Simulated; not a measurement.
La4Sb3 in space group I-43d (No. 220; La on 16c, Sb on 12a) at seven volumes, r²SCAN (plane waves, PAW), atoms relaxed at each in a fixed cubic cell. One row is withheld.

```
V (Å³/atom)  P (GPa)
-----------  -------
29.871          6.57
30.856          4.03
31.840          1.86
32.825          0.00
33.810         -1.57
34.795         -2.92
35.779             ?
```

Fit the shown pressures and predict the withheld one.

Third-order Birch–Murnaghan: P = (3/2)B₀(x^(7/2) − x^(5/2))[1 + (3/4)(B′ − 4)(x − 1)] with x = (V₀/V)^(2/3). Least squares on the six rows gives V₀ = 32.829 Å³/atom, B₀ = 56.87 GPa, B′ = 4.27. At V = 35.779, x = 0.9442 and P = -4.07 GPa. The run itself gave -4.08 GPa.

The workflow started from an entry of the Crystallography Open Database (COD). Whether it is the stable phase at ambient conditions was not checked. The cell was relaxed with r²SCAN under the symmetry of its start; its stability against distortions is not shown here. Scalar-relativistic: spin–orbit coupling is off unless named, which matters more the heavier the elements.

Potentials: the later of the program's two PAW sets.
